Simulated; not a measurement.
A starting guess for Tl:

```yaml
crystal:
  lattice:
    - [0.00000, 3.57061, 3.57061]
    - [3.57061, 0.00000, 3.57061]
    - [3.57061, 3.57061, 0.00000]
  atoms:
    - { symbol: Tl, position: [0.00000, 0.00000, 0.00000] }
    - { symbol: Tl, position: [0.25000, 0.25000, 0.25000] }
```

What pressure does the unnamed program at the PBE level (PAW) find here?

-0.1 GPa.

Cell and atoms are relaxed under the start's symmetry. What changes?

The volume shrinks by 1.0 % and the energy changes by 0 meV/atom; space group Fd-3m. Structure at the end of this first relaxation, on a coarse k-mesh:
```yaml
crystal:
  lattice:
    - [0.00000, 3.55881, 3.55881]
    - [3.55881, 0.00000, 3.55881]
    - [3.55881, 3.55881, 0.00000]
  atoms:
    - { symbol: Tl, position: [0.00000, 0.00000, 0.00000] }
    - { symbol: Tl, position: [0.25000, 0.25000, 0.25000] }
```

The start of the workflow was typed in or built on a structure type; neither database checked (COD, Materials Project) lists it. It is not the phase usual at ambient conditions (space group No. 194). The cell was relaxed with PBE under the symmetry of its start; its stability against distortions is not shown here. Scalar-relativistic: spin–orbit coupling is off unless named, which matters more the heavier the elements.

Potentials: the later of the program's two PAW sets.
